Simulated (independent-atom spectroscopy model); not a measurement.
**Angle-resolved photoemission from 1.2 nm BN on Si**

Simulated: angle-resolved photoelectron peak ratio of a uniform film on a substrate, with effective attenuation lengths from TPP-2M inelastic mean free paths (nominal band gaps) corrected for elastic scattering by the single-scattering albedo, Dirac-Hartree-Slater cross sections, magic-angle geometry in the dipole approximation. Angles are from the surface normal. Film BN (2.02 g/cm³) on Si (2.33 g/cm³), photon energy 1486.7 eV, peaks N 1s (film) and Si 2s (substrate).

Attenuation lengths: 2.86 nm for the film peak in the film, 3.41 nm for the substrate peak in the film and 2.75 nm in the substrate.

The ratio is R = R∞·[1 − exp(−d/(L_f cos θ))]/exp(−d/(L_s cos θ)), with L_f and L_s the first two lengths and R∞ = 1.922 the ratio of the bulk signals, which holds the third.

```csv
emission angle (°),film/substrate ratio
0,0.935
10,0.951
20,1.00
30,1.11
40,1.28
45,1.41
50,1.59
55,1.84
```
